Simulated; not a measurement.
Problem. Monolayer V (P4/mbm in the vacuum cell, 4 atoms; V with 5 neighbours) is relaxed with the unnamed program at the PBE level (PAW). What in-plane lattice and thickness result?

Solution. a = 4.601 Å; 0.00 Å between the outermost nuclei.

Electronic character: metallic. Work function: 5.03 eV.

The layer was typed in or built on a layer type; whether it exists free-standing was not checked. It is flat by the symmetry kept. The cell was relaxed with PBE under the symmetry of its start; whether a distortion lowers the energy is not shown. The workflow began spin-polarised and lost its moments.

Potentials: the later of the program's two PAW sets.
